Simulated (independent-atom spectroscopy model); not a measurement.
Simulated ion backscattering from a thin film (Rutherford cross sections with L'Ecuyer screening, mean atomic weights, no energy loss or resonances); ideal resolution, and atoms about as light as the ion give no peak. Conditions: 2 MeV ⁴He ions, scattering angle 165°.

Q: Which composition gives this spectrum?

```
energy (keV)  relative intensity
        1703                85.2
        1815               100.0
```

In this model the signal per atom, relative to the largest, is 0.426 for the peak at 1703, 1.00 for the peak at 1815.

A. DyTc₂
B. Dy₂Tc
C. Dy₃Tc₂
D. DyTc

A: A. Assignments: 1703 Tc, 1815 Dy. Intensity over signal per atom gives Tc 85.2/0.426 ≈ 200, Dy 100.0/1.00 ≈ 100, in the ratio 2 : 1.
